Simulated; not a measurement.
Values for one crystal, relaxed and computed with PBEsol (plane waves, PAW); other levels are named.

| Property | Value |
|---|---|
| Volume per atom | 25.38 Å³ |
| Band gap | 0.60 eV (direct) |
| Conduction-band minimum | at Γ |
| Hole effective mass, band 2 of 2 at the edge | 0.048 along x, 0.99 along z (mₑ) |
| Formation energy from the elements (no fitted shifts) | -0.21 eV/atom |
| Electronic dielectric constant ε∞ (DFPT) | 11.2 (xx = yy), 11.2 (zz) |
| Valence-band maximum | at Γ |

Which of these materials gives this?
A) InP, P6_3mc (In on 2b, P on 2b, In on 2a, P on 2a)
B) Ga2AsP, R3m (Ga on 3a, Ga on 3a, P on 3a, As on 3a)
C) Sr3SbN, anti-perovskite
D) Zn3InGaO6, R3m (Pearson symbol hR11)

A, InP, P6_3mc (In on 2b, P on 2b, In on 2a, P on 2a)

The start of the workflow was typed in or built on a structure type; the Crystallography Open Database copy checked does not list it. It is not the phase usual at ambient conditions (space group No. 216). The PBEsol relaxation kept the symmetry of its start; its stability against distortions is not shown here. The references are the lowest solids computed at this level, not always the standard phases. Spin–orbit coupling is left out wherever it is not named.

Potentials: the later of the program's two PAW sets.
